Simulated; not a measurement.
From the elastic tensor of NbZn3 at 3 GPa (stress–strain coefficients) to moduli and sound speeds

All numbers below come from DFT PBEsol, scalar-relativistic, plane waves, PAW. Cutoff 420 eV, 12×12×12 k-points (Γ-centred), Fermi-Dirac smearing of 0.15 eV. No spin polarisation.

The structure is cubic, space group Pm-3m (No. 221). The conventional cell has a = 3.853 Å, b = 3.853 Å, c = 3.853 Å, α = 90.00°, β = 90.00°, γ = 90.00°. Around Nb (site symmetry m-3m) lie 12 Zn at 2.72 Å. Zn (site symmetry 4/mmm) is surrounded by 4 Nb at 2.72 Å and 8 Zn at 2.72 Å.

In a metal, frequencies and elastic constants depend on the k mesh and the smearing, soft modes and shear constants most.

Relaxed-ion constants (GPa, on the Cartesian axes of the calculation):
```
236.1 110.6 110.6   0.0   0.0   0.0
110.6 236.1 110.6   0.0   0.0   0.0
110.6 110.6 236.1   0.0   0.0   0.0
  0.0   0.0   0.0 107.4   0.0   0.0
  0.0   0.0   0.0   0.0 107.4   0.0
  0.0   0.0   0.0   0.0   0.0 107.4
```

Density 8.394 g/cm³; 4 atoms in 57.18 Å³.

The values that follow are for a polycrystal of randomly turned grains, by Hill's mean where one number stands.

With S = C⁻¹: B_V = (C11+C22+C33+2(C12+C13+C23))/9, G_V = (C11+C22+C33−C12−C13−C23+3(C44+C55+C66))/15, 1/B_R = S11+S22+S33+2(S12+S13+S23), 15/G_R = 4(S11+S22+S33−S12−S13−S23)+3(S44+S55+S66); Hill is their mean. Then v_l = √((B+4G/3)/ρ), v_t = √(G/ρ), v_m = [(2/v_t³+1/v_l³)/3]^(−1/3) and Θ = (ħ/k_B)·v_m·(6π²n/V)^(1/3) for n atoms in the volume V; E = 9BG/(3B+G), ν = (3B−2G)/(2(3B+G)) and A^U = 5G_V/G_R + B_V/B_R − 6.

```json
{
  "Bulk modulus, Voigt / Reuss / Hill": "152.4 / 152.4 / 152.4 GPa",
  "Shear modulus, Voigt / Reuss / Hill": "89.6 / 83.6 / 86.6 GPa",
  "Young's modulus": "218 GPa",
  "Poisson ratio": "0.261",
  "Pugh ratio B/G": "1.76",
  "Universal anisotropy index": "0.36",
  "Longitudinal and transverse sound speeds": "5649 and 3212 m/s",
  "Debye temperature from the mean sound speed": "438 K"
}
```

Cost: 1 run of about 3.9 core-minutes, on Arm Neoverse N1 (shared hosts).